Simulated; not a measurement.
With plane-wave PAW PBE, BaSn2 in the trigonal phase (P-3m1; Ba on 1b, Sn on 2d) relaxes to a = 4.754 Å, c = 5.579 Å. Against the elements it lies at -58 kJ/mol of atoms, with no fitted shifts.

Electronic character: no gap, with almost no states at the Fermi level (zero-gap or semimetallic).

The workflow started from a Materials Project entry (that database holds measured and hypothetical structures alike); the Crystallography Open Database files this formula in space group No. 164, but the cells were not matched. Its standing as an ambient phase is unchecked. Symmetry was held in the PBE relaxation; its stability against distortions is not shown here. Axis ratios of metals converge slowly with the k-mesh, so a and c are less sure than the volume. The references are the lowest solids computed at this level, not always the standard phases. Scalar-relativistic: spin–orbit coupling is off unless named, which matters more the heavier the elements.

Potentials: the later of the program's two PAW sets.
